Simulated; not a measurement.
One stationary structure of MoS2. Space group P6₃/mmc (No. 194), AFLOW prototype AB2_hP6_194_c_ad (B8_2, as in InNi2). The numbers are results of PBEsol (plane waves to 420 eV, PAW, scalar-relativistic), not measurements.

```xyz
6
Lattice="4.2612 0.0000 0.0000 -2.1306 3.6903 0.0000 0.0000 0.0000 5.4218" Properties=species:S:1:pos:R:3 pbc="T T T"
Mo     0.0000     2.4602     1.3554
Mo     2.1306     1.2301     4.0663
S      0.0000     0.0000     0.0000
S      0.0000     0.0000     2.7109
S      0.0000     2.4602     4.0663
S      2.1306     1.2301     1.3554
```

| Property | Result |
|---|---|
| Volume per atom | 14.21 Å³ |
| Band gap | zero (metallic) |
| Density of states at the Fermi level | about 1.1 states/eV/atom (0.05 eV Fermi–Dirac broadening, 13×13×9 k-mesh) |
| Shortest distances | Mo–S 2.46 Å; S–S 2.71 Å |
| k-mesh | 13×13×9 |

No spin polarisation in the result. A magnetic state may lie lower.

The run could not lose the symmetry of its start.

All atoms sit on sites fixed by symmetry, so only the cell could relax.

The first start was generated by placing the elements on the sites of a structure type. The structure is hypothetical. The layered, semiconducting 2H phase of real MoS2 has the same space group, P6₃/mmc (No. 194), but its S atoms sit on other sites.
